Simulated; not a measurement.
Input:

Input:
```yaml
crystal:
  lattice:
    - [2.1725541816, -5.4190093511, 0.0]
    - [2.1725541816, 5.4190093511, 0.0]
    - [0.0, 0.0, 4.0606973133]
  atoms:
    - { symbol: Y, position: [0.8614847529, 0.1385152471, 0.75] }
    - { symbol: Y, position: [0.1385152471, 0.8614847529, 0.25] }
    - { symbol: Ga, position: [0.5750526216, 0.4249473784, 0.75] }
    - { symbol: Ga, position: [0.4249473784, 0.5750526216, 0.25] }
kpoints:
  mp_grid: { grid: [10, 10, 10] }
hamiltonian:
  xc: r2scan
  pseudopotentials: { kind: paw }
scf:
  occupations: { method: gaussian, width: 0.1 }
relax:
  f_tol: 0.01
  max_steps: 60
  cell: { stress_tol: 0.008 }
output: { eigenvalues: true }
```

Output (shortened):

```
Pseudopotential: Y, paw, valence charge 11
Pseudopotential: Ga, paw, valence charge 13
Functional definition: r2SCAN
Crystal: 4 atoms, lattice volume = 95.614 Å³
Basis set: ecut = 500 eV, 2423 PW (Γ), exchange–correlation on 180×180×120 points (64 copies of the dense FFT grid, shifted against one another)
Bands: 29, of which v1, the nominal top of the filled ones, is band 24 counted from 1 (23 counted from 0)
Symmetry: 8 space group operations
Space group: Cmcm (ITA 63), of the structure as read, at distance tolerance 4.6e-5 Å
k-points: 186 of 1000
SCF iter   1: F=—  HF=-15303.058910 eV  |F-HF|=—  |Δ(HF+E_count)|=         —  Δρ=9.03e-3  dr2=1.89e-1  dr2_τ=1.26e-2  ethr=1.77e-3  ⟨swp⟩=5.7  Hψ=20872  notcnv=0
preconditioner: auto → Kerker (q_TF=auto, 2.432 Å⁻¹)
SCF iter   2: F=—  HF=-15303.086465 eV  |F-HF|=—  |Δ(HF+E_count)|=   2.76e-2  Δρ=4.65e-3  dr2=6.40e-2  dr2_τ=5.53e-4  ethr=3.93e-4  ⟨swp⟩=2.0  Hψ=10692  notcnv=0  defer=96
SCF iter   3: F=—  HF=-15303.076759 eV  |F-HF|=—  |Δ(HF+E_count)|=   9.71e-3  Δρ=2.86e-3  dr2=2.07e-2  dr2_τ=2.13e-4  ethr=1.33e-4  ⟨swp⟩=2.9  Hψ=8400  notcnv=0  defer=96
SCF iter   4: F=—  HF=-15303.073055 eV  |F-HF|=—  |Δ(HF+E_count)|=   3.70e-3  Δρ=6.59e-4  dr2=3.88e-4  dr2_τ=1.67e-5  ethr=4.30e-5  ⟨swp⟩=3.0  Hψ=9792  notcnv=0  defer=96
SCF iter   5: F=—  HF=-15303.073305 eV  |F-HF|=—  |Δ(HF+E_count)|=   2.50e-4  Δρ=2.11e-4  dr2=1.14e-4  dr2_τ=2.80e-6  ethr=8.08e-7  ⟨swp⟩=2.0  Hψ=9426  notcnv=0  defer=96
SCF iter   6: F=—  HF=-15303.073341 eV  |F-HF|=—  |Δ(HF+E_count)|=   3.58e-5  Δρ=7.04e-5  dr2=8.13e-6  dr2_τ=1.14e-7  ethr=2.37e-7  ⟨swp⟩=2.0  Hψ=6442  notcnv=0  defer=96
SCF iter   7: F=—  HF=-15303.073346 eV  |F-HF|=—  |Δ(HF+E_count)|=   5.68e-6  Δρ=2.88e-5  dr2=1.51e-6  dr2_τ=1.76e-8  ethr=1.69e-8  ⟨swp⟩=2.3  Hψ=9010  notcnv=0  defer=95
SCF iter   8: F=-15303.073347 eV  HF=-15303.073347 eV  |F-HF|=2.36e-8  |Δ(HF+E_count)|=   9.37e-7  Δρ=6.09e-6  dr2=3.23e-8  dr2_τ=2.16e-9  ethr=2.08e-10  ⟨swp⟩=6.3  Hψ=28125  notcnv=0
SCF 1 converged in 8 iterations: F = -15303.073347 eV  dr2 = 3.23e-8
relax step   1: F+E_penalty+E_count = -15303.07334717 eV  Δ(F+E_penalty+E_count) = +0.000e0 eV  max|allowed force component| = 1.141e-2 eV/Å  Δτ_max = 0.0000 Å  P = +0.013 GPa  Ω = 95.614 Å³  (8 SCF iters, dr2 threshold 1.00e-7 eV, accepted)
Crystal: 4 atoms, lattice volume = 95.668 Å³
iter 1 solved again at ethr=8.05e-8 eV; its pass at ethr=3.10e-3 eV (dr2=3.86e-5 eV) is discarded
SCF iter   1: F=—  HF=-15303.073106 eV  |F-HF|=—  |Δ(HF+E_count)|=         —  Δρ=1.84e-4  dr2=3.82e-5  dr2_τ=1.98e-4  ethr=8.05e-8  ⟨swp⟩=2.7  Hψ=28573  notcnv=0
preconditioner: auto → Kerker (q_TF=auto, 2.432 Å⁻¹)
SCF iter   2: F=—  HF=-15303.073429 eV  |F-HF|=—  |Δ(HF+E_count)|=   3.23e-4  Δρ=1.41e-4  dr2=1.88e-5  dr2_τ=2.70e-7  ethr=7.95e-8  ⟨swp⟩=2.0  Hψ=9907  notcnv=0
SCF iter   3: F=—  HF=-15303.073429 eV  |F-HF|=—  |Δ(HF+E_count)|=   5.46e-7  Δρ=3.51e-5  dr2=2.37e-6  dr2_τ=8.94e-8  ethr=3.91e-8  ⟨swp⟩=2.1  Hψ=6481  notcnv=0
SCF iter   4: F=—  HF=-15303.073430 eV  |F-HF|=—  |Δ(HF+E_count)|=   4.30e-7  Δρ=2.36e-5  dr2=5.73e-7  dr2_τ=1.61e-8  ethr=4.93e-9  ⟨swp⟩=2.0  Hψ=8391  notcnv=0
SCF iter   5: F=—  HF=-15303.073430 eV  |F-HF|=—  |Δ(HF+E_count)|=  3.64e-11  Δρ=1.35e-5  dr2=2.38e-7  dr2_τ=4.07e-9  ethr=1.19e-9  ⟨swp⟩=2.0  Hψ=7898  notcnv=0
SCF iter   6: F=-15303.073430 eV  HF=-15303.073430 eV  |F-HF|=1.64e-9  |Δ(HF+E_count)|=   4.12e-8  Δρ=1.98e-6  dr2=4.91e-9  dr2_τ=1.91e-10  ethr=4.42e-11  ⟨swp⟩=3.0  Hψ=23145  notcnv=0
SCF 2 converged in 6 iterations: F = -15303.073430 eV  dr2 = 4.91e-9
relax step   2: F+E_penalty+E_count = -15303.07342980 eV  Δ(F+E_penalty+E_count) = -8.262e-5 eV  max|allowed force component| = 1.973e-3 eV/Å  Δτ_max = 0.0026 Å  P = -0.027 GPa  Ω = 95.668 Å³  energy of the carried Pulay correction = -1.685e-5 eV  (6 SCF …
Crystal: 4 atoms, lattice volume = 95.630 Å³
iter 1 solved again at ethr=4.09e-9 eV; its pass at ethr=3.10e-3 eV (dr2=1.96e-6 eV) is discarded
SCF iter   1: F=—  HF=-15303.073427 eV  |F-HF|=—  |Δ(HF+E_count)|=         —  Δρ=3.99e-5  dr2=1.71e-6  dr2_τ=2.18e-5  ethr=4.09e-9  ⟨swp⟩=2.6  Hψ=28582  notcnv=0
preconditioner: auto → Kerker (q_TF=auto, 2.432 Å⁻¹)
SCF iter   2: F=—  HF=-15303.073448 eV  |F-HF|=—  |Δ(HF+E_count)|=   2.16e-5  Δρ=2.85e-5  dr2=8.37e-7  dr2_τ=1.18e-8  ethr=3.57e-9  ⟨swp⟩=2.0  Hψ=9921  notcnv=0
SCF iter   3: F=—  HF=-15303.073449 eV  |F-HF|=—  |Δ(HF+E_count)|=   3.49e-8  Δρ=8.03e-6  dr2=5.47e-8  dr2_τ=7.79e-9  ethr=1.74e-9  ⟨swp⟩=2.0  Hψ=8396  notcnv=0
SCF iter   4: F=—  HF=-15303.073449 eV  |F-HF|=—  |Δ(HF+E_count)|=   7.88e-9  Δρ=5.12e-6  dr2=2.47e-8  dr2_τ=1.25e-9  ethr=1.14e-10  ⟨swp⟩=2.0  Hψ=8402  notcnv=0
SCF iter   5: F=—  HF=-15303.073449 eV  |F-HF|=—  |Δ(HF+E_count)|=  3.17e-10  Δρ=2.35e-6  dr2=7.61e-9  dr2_τ=2.36e-10  ethr=5.14e-11  ⟨swp⟩=2.0  Hψ=8346  notcnv=0
SCF iter   6: F=-15303.073449 eV  HF=-15303.073449 eV  |F-HF|=2.89e-10  |Δ(HF+E_count)|=   3.38e-9  Δρ=9.77e-7  dr2=1.71e-9  dr2_τ=2.88e-11  ethr=9.52e-12  ⟨swp⟩=4.0  Hψ=16330  notcnv=0
SCF 3 converged in 6 iterations: F = -15303.073449 eV  dr2 = 1.71e-9
relax step   3: F+E_penalty+E_count = -15303.07344855 eV  Δ(F+E_penalty+E_count) = -1.875e-5 eV  max|allowed force component| = 7.370e-4 eV/Å  Δτ_max = 0.0004 Å  P = +0.005 GPa  Ω = 95.630 Å³  energy of the carried Pulay correction = -5.065e-6 eV  (6 SCF …
Crystal: 4 atoms, lattice volume = 95.637 Å³
iter 1 solved again at ethr=2.49e-10 eV; its pass at ethr=3.10e-3 eV (dr2=1.19e-7 eV) is discarded
SCF iter   1: F=—  HF=-15303.073446 eV  |F-HF|=—  |Δ(HF+E_count)|=         —  Δρ=7.42e-6  dr2=1.15e-7  dr2_τ=9.92e-7  ethr=2.49e-10  ⟨swp⟩=3.0  Hψ=28080  notcnv=0
preconditioner: auto → Kerker (q_TF=auto, 2.432 Å⁻¹)
SCF iter   2: F=—  HF=-15303.073447 eV  |F-HF|=—  |Δ(HF+E_count)|=   7.59e-7  Δρ=4.85e-6  dr2=5.02e-8  dr2_τ=2.77e-10  ethr=2.40e-10  ⟨swp⟩=2.0  Hψ=9882  notcnv=0
SCF iter   3: F=—  HF=-15303.073447 eV  |F-HF|=—  |Δ(HF+E_count)|=   9.88e-9  Δρ=1.56e-6  dr2=3.30e-9  dr2_τ=3.21e-10  ethr=1.05e-10  ⟨swp⟩=2.9  Hψ=9755  notcnv=0
SCF iter   4: F=—  HF=-15303.073447 eV  |F-HF|=—  |Δ(HF+E_count)|=  6.11e-10  Δρ=1.02e-6  dr2=9.66e-10  dr2_τ=5.95e-11  ethr=6.88e-12  ⟨swp⟩=2.0  Hψ=8381  notcnv=0
SCF iter   5: F=—  HF=-15303.073447 eV  |F-HF|=—  |Δ(HF+E_count)|=  3.64e-11  Δρ=5.70e-7  dr2=3.86e-10  dr2_τ=1.71e-11  ethr=2.01e-12  ⟨swp⟩=2.0  Hψ=7446  notcnv=0
SCF iter   6: F=-15303.073447 eV  HF=-15303.073447 eV  |F-HF|=5.46e-12  |Δ(HF+E_count)|=  1.46e-11  Δρ=1.17e-7  dr2=2.24e-11  dr2_τ=6.34e-13  ethr=1.00e-12  ⟨swp⟩=4.0  Hψ=16493  notcnv=0
SCF 4 converged in 6 iterations: F = -15303.073447 eV  dr2 = 2.24e-11
relax step   4: F+E_penalty+E_count = -15303.07344682 eV  Δ(F+E_penalty+E_count) = +1.722e-6 eV  max|allowed force component| = 1.963e-4 eV/Å  Δτ_max = 0.0001 Å  P = -0.001 GPa  Ω = 95.637 Å³  energy of the carried Pulay correction = -7.057e-6 eV  (6 SCF …
Crystal: 4 atoms, lattice volume = 95.637 Å³
iter 1 solved again at ethr=1.75e-8 eV; its pass at ethr=3.10e-3 eV (dr2=8.38e-6 eV) is discarded
SCF iter   1: F=—  HF=-15303.073451 eV  |F-HF|=—  |Δ(HF+E_count)|=         —  Δρ=1.47e-5  dr2=4.72e-9  dr2_τ=7.15e-9  ethr=1.75e-8  ⟨swp⟩=3.9  Hψ=37111  notcnv=0
preconditioner: auto → Kerker (q_TF=auto, 2.432 Å⁻¹)
SCF iter   2: F=—  HF=-15303.073453 eV  |F-HF|=—  |Δ(HF+E_count)|=   2.21e-6  Δρ=7.44e-6  dr2=1.21e-9  dr2_τ=5.12e-9  ethr=9.84e-12  ⟨swp⟩=2.5  Hψ=10009  notcnv=0
SCF iter   3: F=—  HF=-15303.073453 eV  |F-HF|=—  |Δ(HF+E_count)|=   6.78e-7  Δρ=4.72e-7  dr2=2.65e-11  dr2_τ=2.43e-11  ethr=2.52e-12  ⟨swp⟩=2.0  Hψ=9943  notcnv=0
SCF iter   4: F=—  HF=-15303.073453 eV  |F-HF|=—  |Δ(HF+E_count)|=   2.31e-9  Δρ=1.30e-7  dr2=6.81e-12  dr2_τ=7.17e-13  ethr=1.00e-12  ⟨swp⟩=2.2  Hψ=8225  notcnv=0
SCF iter   5: F=—  HF=-15303.073453 eV  |F-HF|=—  |Δ(HF+E_count)|=  3.64e-12  Δρ=6.52e-8  dr2=2.39e-12  dr2_τ=1.50e-13  ethr=1.00e-12  ⟨swp⟩=1.0  Hψ=5394  notcnv=0
SCF iter   6: F=-15303.073453 eV  HF=-15303.073453 eV  |F-HF|=7.28e-12  |Δ(HF+E_count)|=  7.28e-12  Δρ=1.36e-8  dr2=1.93e-13  dr2_τ=2.30e-15  ethr=1.00e-12  ⟨swp⟩=5.1  Hψ=20864  notcnv=0
SCF 5 converged in 6 iterations: F = -15303.073453 eV  dr2 = 1.93e-13
relax step   5: F+E_penalty+E_count = -15303.07345344 eV  Δ(F+E_penalty+E_count) = -6.620e-6 eV  max|allowed force component| = 2.005e-4 eV/Å  Δτ_max = 0.0000 Å  P = -0.001 GPa  Ω = 95.637 Å³  stress off target by 1.71e-3 GPa  SCF on the basis re-selected at …
basis re-selected at this cell: Δ(F+E_penalty+E_count) = -6.620e-6 eV, ΔP = +0.000 GPa vs the last step
the relaxation is at rest under the 8 symmetry operations that the run kept from its start: a minimum is not shown …
SCF converged after 6 iterations
Stability not checked: this state was not tested for a lower state beside it, because too few of the mixer's solves of this state at the end of the SCF gave a …
Free energy (F): -15303.073453 eV
Harris-Foulkes:  -15303.073453 eV  (|F-HF|=7.28e-12)
Internal energy: -15303.058058 eV  (E = F + TS)
E sigma→0 (E₀):  -15303.065756 eV
Entropy (-TS):   -0.015395 eV (-3.849 meV/atom)
Fermi energy:    10.078020 eV
--- Per-component energies (eV) ---
  E_band       = -299.245265
  E_kinetic    = 840.841068
  E_local      = -5209.874009  (includes V_loc(G=0)·N_el)
  E_nonlocal   = 945.162512
  E_hartree    = 2297.774690
  E_xc         = -463.227306
  E_vxc        = -566.754146  (∫ρ·V_xc dr)
  E_paw        = -9682.925815  (= ΣΔE_a)
  E_vpaw       = -935.074096  (= ΣTr[D̂ρ^β])
  E_aug_tail   = -0.000070  (compensation charges beyond the density's cutoff)
  E_vtau       = 30.904085  (kinetic-family band-sum trace: ∫τ·v_τ [+ j·A + Jᵃ·Aᵃ] dr)
  E_ewald      = -4029.195081
  E_core_change = -1.614047  (= ΣΔE_core)
  E_smearing   = -0.015395  (= −TS)
  E_closure    =  0.000000  (closes the sum)
  Σ components = -15303.073453   (vs F -15303.073453, Δ=0.00e0)
  [band-id]    e_kinetic+e_local+e_nonlocal+2·e_hartree+e_vxc+e_vpaw+e_augmentation_tail+e_vtau = -299.245276   (vs E_band -299.245265, Δ=-1.11e-5)
--- Forces (eV/Å), atoms counted from 1 ---
  atom   1  Y      0.00000000     0.00001375     0.00000000
  atom   2  Y      0.00000000    -0.00001375     0.00000000
  atom   3  Ga     0.00000000     0.00020052     0.00000000
  atom   4  Ga     0.00000000    -0.00020052     0.00000000
  max |Σ_I F_I| component: 0.0 eV/Å
--- Stress (GPa, compression-positive) ---
       -0.000178       0.000000       0.000000
        0.000000       0.000178       0.000000
        0.000000       0.000000      -0.001710
  P = ⅓ Tr σ = -0.0006 GPa (-0.006 kbar)
--- Band table (eV; the first three rows and the last of 186) ---
  k-point 0: bands = ["-34.0607", "-34.0212", "-13.5469", "-13.3996", "-13.3694", "-13.3526", "-13.2555", "-13.2355", "-4.6128", "-4.5326", "-4.4748", "-4.4709", "-4.3956", "-4.3060", "-4.2992", "-4.2789", "-4.2629", "-4.1899", "1.1535", "5.4213", "8.4402", …
  k-point 1: bands = ["-34.0593", "-34.0217", "-13.5391", "-13.3977", "-13.3762", "-13.3529", "-13.2618", "-13.2490", "-4.6135", "-4.5188", "-4.4749", "-4.4685", "-4.4010", "-4.3011", "-4.2991", "-4.2783", "-4.2712", "-4.1917", "1.2588", "5.4643", "8.5175", …
  k-point 2: bands = ["-34.0553", "-34.0234", "-13.5166", "-13.3931", "-13.3923", "-13.3542", "-13.2851", "-13.2801", "-4.6095", "-4.4850", "-4.4771", "-4.4622", "-4.4127", "-4.2980", "-4.2921", "-4.2913", "-4.2763", "-4.1986", "1.5705", "5.5053", "8.1498", …
  k-point 185: bands = ["-34.0362", "-34.0362", "-13.5397", "-13.5397", "-13.3679", "-13.3679", "-13.2615", "-13.2615", "-4.5371", "-4.5371", "-4.4443", "-4.4443", "-4.3670", "-4.3670", "-4.2842", "-4.2842", "-4.2502", "-4.2502", "3.9514", "3.9514", "7.1645", …
--- Relaxed structure (4 steps of the walk, 4 accepted, 1 SCFs on fresh bases) ---
  F+E_penalty+E_count = -15303.07345344 eV   max|allowed force component| = 2.005e-4 eV/Å   (the final SCF, on the basis selected at the relaxed cell)
  cell:  # Å, volume = 95.6368 Å³
    - [2.1692391202386276, -5.421731892095755, 0.0]
    - [2.1692391202386276, 5.421731892095755, 0.0]
    - [0.0, 0.0, 4.065831965573357]
  atoms:
    - { symbol: Y, position: [0.8614662287640216, 0.1385337712359785, 0.75] }
    - { symbol: Y, position: [0.1385337712359785, 0.8614662287640216, 0.25] }
    - { symbol: Ga, position: [0.5748439052650085, 0.42515609473499144, 0.75] }
    - { symbol: Ga, position: [0.42515609473499144, 0.5748439052650085, 0.25] }
```

Cost: around 5 core-minutes (rough) on shared cores.

The first step of the workflow began from a Materials Project structure, measured or hypothetical; the Crystallography Open Database files this formula in space group No. 63, but the cells were not matched. Its standing as an ambient phase is unchecked. The cell was relaxed with r²SCAN under the symmetry of its start; its stability against distortions is not shown here. No spin polarisation was allowed. Scalar-relativistic: spin–orbit coupling is off unless named, which matters more the heavier the elements.

Potentials: the later of the program's two PAW sets.

The program is a plane-wave DFT code.
